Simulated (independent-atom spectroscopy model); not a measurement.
**Angle-resolved photoemission from 4.9 nm HfN on InP**

Model calculation of the angle-resolved photoelectron peak ratio of a uniform film on a substrate, with effective attenuation lengths from TPP-2M inelastic mean free paths (nominal band gaps) corrected for elastic scattering by the single-scattering albedo, Dirac-Hartree-Slater cross sections, magic-angle geometry in the dipole approximation. Angles are from the surface normal. Film HfN (12.9 g/cm³) on InP (4.81 g/cm³), photon energy 1253.6 eV, peaks Hf 4d5/2 (film) and In 3d5/2 (substrate).

Attenuation lengths: 1.28 nm for the film peak in the film, 1.06 nm for the substrate peak in the film and 1.61 nm in the substrate.

The ratio is R = R∞·[1 − exp(−d/(L_f cos θ))]/exp(−d/(L_s cos θ)), with L_f and L_s the first two lengths and R∞ = 0.9273 the ratio of the bulk signals, which holds the third.

| emission angle (°) | film/substrate ratio |
| --- | --- |
| 0 | 92.7 |
| 10 | 99.7 |
| 20 | 125 |
| 30 | 191 |
